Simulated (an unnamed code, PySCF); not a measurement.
Problem. Find candidates with mean static polarisability 57 to 75 bohr³ (B3LYP/def2-TZVPD, PySCF); atomisation energy 550 to 810 kcal/mol (CCSD(T)/CBS(def2-TZVPP,def2-QZVPP) + [CCSDT(Q) - CCSD(T)]/def2-SVP, the unnamed code).

Solution. This is not unique; one that fits is 

```json
[
 {"substance": "C2H5I (SMILES CCI)", "mean static polarisability": "64.3 bohr³", "atomisation energy": "667.8 kcal/mol", "conditions": "gas phase, geometry PBE0-D3(BJ)/def2-SVP; electronic, to ground-state atoms. No spin-orbit coupling"}
]
```

Stability and synthesis are not judged here.
